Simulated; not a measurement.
# ScNbP2SO12, one structure, two calculations

Cell: a computed structure from the Materials Project (it need not be an observed phase).

```
Sc Nb P S O
1.0
     7.66598   -4.41620    0.00000
     7.66598    4.41620    0.00000
    -5.18877    0.00000    7.59895
Sc Nb P S O
2 2 4 2 24
Direct
  0.14061 0.64550 0.93298
  0.64550 0.14061 0.43298
  0.84394 0.36377 0.07086
  0.36377 0.84394 0.57086
  0.53289 0.46014 0.24722
  0.96303 0.74996 0.24702
  0.74996 0.96303 0.74702
  0.46014 0.53289 0.74722
  0.24797 0.03841 0.24948
  0.03841 0.24797 0.74948
  0.37115 0.49405 0.08672
  0.22343 0.87909 0.09216
  0.99437 0.72145 0.08706
  0.72145 0.99437 0.58706
  0.87909 0.22343 0.59216
  0.49405 0.37115 0.58672
  0.63784 0.50455 0.91501
  0.77369 0.13964 0.91398
  0.01216 0.26859 0.90743
  0.26859 0.01216 0.40743
  0.13964 0.77369 0.41398
  0.50455 0.63784 0.41501
  0.29209 0.57403 0.78141
  0.91247 0.79395 0.78082
  0.07044 0.40689 0.77490
  0.40689 0.07044 0.27490
  0.79395 0.91247 0.28082
  0.57403 0.29209 0.28141
  0.71000 0.43823 0.22217
  0.07944 0.20733 0.22329
  0.93938 0.56951 0.21748
  0.56951 0.93938 0.71748
  0.20733 0.07944 0.72329
  0.43823 0.71000 0.72217
```

Atom numbers follow the list; atoms alike are taken as one site, whose name carries the number of the first.

First run. All values are calculated (DFT, PBE, plane waves and PAW, scalar-relativistic, 420 eV cutoff, Γ-centred 3×3×3 k-points, Fermi–Dirac smearing 0.02 eV), not measured.

| site | atom | V_zz (10²¹ V/m²) | η |
| --- | --- | --- | --- |
| Sc | 1 | 3.73 | 0.12 |
| Nb | 3 | -8.17 | 0.52 |
| P5 | 5 | -5.23 | 0.37 |
| P6 | 6 | -4.41 | 0.37 |
| S | 9 | -2.50 | 0.38 |
| O11 | 11 | 8.96 | 0.05 |
| O12 | 12 | 13.61 | 0.05 |
| O25 | 25 | 13.61 | 0.05 |
| O17 | 17 | 9.89 | 0.06 |
| O18 | 18 | 9.65 | 0.09 |
| O19 | 19 | 15.03 | 0.10 |
| O29 | 29 | 9.59 | 0.07 |
| O30 | 30 | 14.69 | 0.11 |
| O31 | 31 | 9.45 | 0.07 |

Second run. The same atoms and settings, except that the functional is r2SCAN and the cutoff is 500 eV.

Question: Given the first result, estimate the second.

Answer: 

```json
{"site": "Sc", "atom": "1", "V_zz": "3.75", "η": "0.12", "change of V_zz": "+0.02"}
{"site": "Nb", "atom": "3", "V_zz": "-8.34", "η": "0.54", "change of V_zz": "-0.17"}
{"site": "P5", "atom": "5", "V_zz": "-5.52", "η": "0.39", "change of V_zz": "-0.29"}
{"site": "P6", "atom": "6", "V_zz": "-4.65", "η": "0.39", "change of V_zz": "-0.24"}
{"site": "S", "atom": "9", "V_zz": "-2.64", "η": "0.41", "change of V_zz": "-0.14"}
{"site": "O11", "atom": "11", "V_zz": "9.06", "η": "0.05", "change of V_zz": "+0.10"}
{"site": "O12", "atom": "12", "V_zz": "14.00", "η": "0.06", "change of V_zz": "+0.39"}
{"site": "O25", "atom": "25", "V_zz": "14.05", "η": "0.06", "change of V_zz": "+0.44"}
{"site": "O17", "atom": "17", "V_zz": "10.12", "η": "0.06", "change of V_zz": "+0.23"}
{"site": "O18", "atom": "18", "V_zz": "9.87", "η": "0.09", "change of V_zz": "+0.22"}
{"site": "O19", "atom": "19", "V_zz": "15.48", "η": "0.10", "change of V_zz": "+0.45"}
{"site": "O29", "atom": "29", "V_zz": "9.84", "η": "0.07", "change of V_zz": "+0.25"}
{"site": "O30", "atom": "30", "V_zz": "15.17", "η": "0.11", "change of V_zz": "+0.48"}
{"site": "O31", "atom": "31", "V_zz": "9.71", "η": "0.07", "change of V_zz": "+0.26"}
```

The largest change of V_zz is on O30, from 14.69 to 15.17. In per cent, |V_zz| changes by 0 on Sc, +2 on Nb, +6 on P, +6 on S, +1 to +3 on O (all sites that start above 0.5). The table leaves out 3 of the 17 sites, with |V_zz| up to 9.13; their tensors move by 0.19 at most along any direction. The statements above cover all sites.

Without spin–orbit coupling (the program notes it for Nb) the gradients can shift by some per cent, and by up to a factor of two, as the program warns.
For the first run: The largest force is 0.6 eV/Å, so the atoms aren't at the calculated equilibrium and relaxing them would move these values.
For the second run: At this cell the principal stresses reach 5 GPa in size with r2SCAN, which can matter for small gradients. The largest force is 0.5 eV/Å, so the atoms aren't at the calculated equilibrium and relaxing them would move these values.

Cost: of two timed runs behind this (inputs of 34 atoms), the shorter needed 2.9 min of wall time and the longer 5.8 min, on one thread of Arm Neoverse V1. Launch command: `dft run input.yaml --threads 1 --pin off --max-ram 2560MiB --backend cpu --events-out ev --progress --plain --runs-dir out`. The hosts were shared, so the times are rough. The program was a development build.
